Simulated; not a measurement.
An input:

Input:
```yaml
crystal:
  lattice:
    - [-1.58, 1.58, 1.58]
    - [1.58, -1.58, 1.58]
    - [1.58, 1.58, -1.58]
  atoms:
    - { symbol: W, position: [0.0, 0.0, 0.0] }
kpoints:
  mp_grid: { grid: [15, 15, 15] }
hamiltonian:
  xc: r2scan
  dispersion: d4
  pseudopotentials: { kind: paw }
scf:
  occupations: { method: gaussian, width: 0.1 }
relax:
  f_tol: 0.02
  max_steps: 150
  cell: {}
output: { eigenvalues: true }
```

Problem. How many symmetry operations and irreducible k-points will the run report?

Solution. 48 operations, 120 of 3375 k-points.

Problem. With a cutoff of 500 eV, how many plane waves at Γ?

Solution. 381.

It took around 20 core-seconds (rough) on shared server cores.

Space group Im-3m (bcc (W type)). The cell was relaxed with r²SCAN+D4 under the symmetry of its start. The run is not spin-polarised. The pairwise dispersion correction was not fitted to metals. Spin–orbit coupling is left out wherever it is not named.

Potentials: the later of the program's two PAW sets.

The program is a plane-wave DFT code.
